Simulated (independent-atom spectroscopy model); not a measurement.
**Microprobe k-ratios of K₂TlFeF₆**

Material: K₂TlFeF₆, density 3.899 g/cm³ (from a DFT-relaxed cell). k-ratios are calculated against notional pure-element standards by Monte Carlo with 8000 tracks; absorption is included, secondary fluorescence is not, and H to Be give no line. Absorption of lines under 1 keV comes from tables that are poor there, so their k-ratios are uncertain by tens of per cent; lines near an edge of the matrix are ill-defined too.

Beam 25 keV at normal incidence, take-off angle 52.5°.

```
 line  mass share (%)  k-ratio  k / mass fraction  escaping fraction  mean depth (nm)
 K Kα            17.3    0.133               0.77               0.66             1000
Tl Mα            45.2    0.400               0.89               0.68             1100
Fe Kα            12.3    0.118               0.96               0.90              940
 F Kα            25.2   0.0761               0.30               0.15             1200
```

Run: 1.1 s of CPU time on 1 thread of Intel(R) Xeon(R) Processor @ 2.60GHz (shared host), peak memory 0.87 GiB. The time includes the standards where they had not yet been cached.
